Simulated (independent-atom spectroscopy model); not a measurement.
Model calculation of the angle-resolved photoelectron peak ratio of a uniform film on a substrate, with effective attenuation lengths from TPP-2M inelastic mean free paths (nominal band gaps) corrected for elastic scattering by the single-scattering albedo, Dirac-Hartree-Slater cross sections, magic-angle geometry in the dipole approximation. Angles are from the surface normal. Film CeO₂ (6.96 g/cm³) on Si (2.33 g/cm³), photon energy 1486.7 eV, peaks Ce 3d5/2 (film) and Si 2s (substrate).

Attenuation lengths: 0.963 nm for the film peak in the film, 1.83 nm for the substrate peak in the film and 2.75 nm in the substrate.

**Question.** The model is R = R∞·[1 − exp(−d/(L_f cos θ))]/exp(−d/(L_s cos θ)), with L_f and L_s the lengths of the film and substrate peaks in the film, and R∞ = 5.314 the ratio of the two bulk signals. How thick is the film?

| emission angle (°) | film/substrate ratio |
| --- | --- |
| 0 | 4.58 |
| 10 | 4.65 |
| 20 | 4.90 |
| 30 | 5.35 |
| 40 | 6.13 |
| 45 | 6.71 |
| 50 | 7.49 |
| 55 | 8.58 |

**Answer.** d = 0.79 nm. At normal emission 1 − exp(−d/L_f) = 0.560 and exp(−d/L_s) = 0.650, which gives R ≈ 4.58.
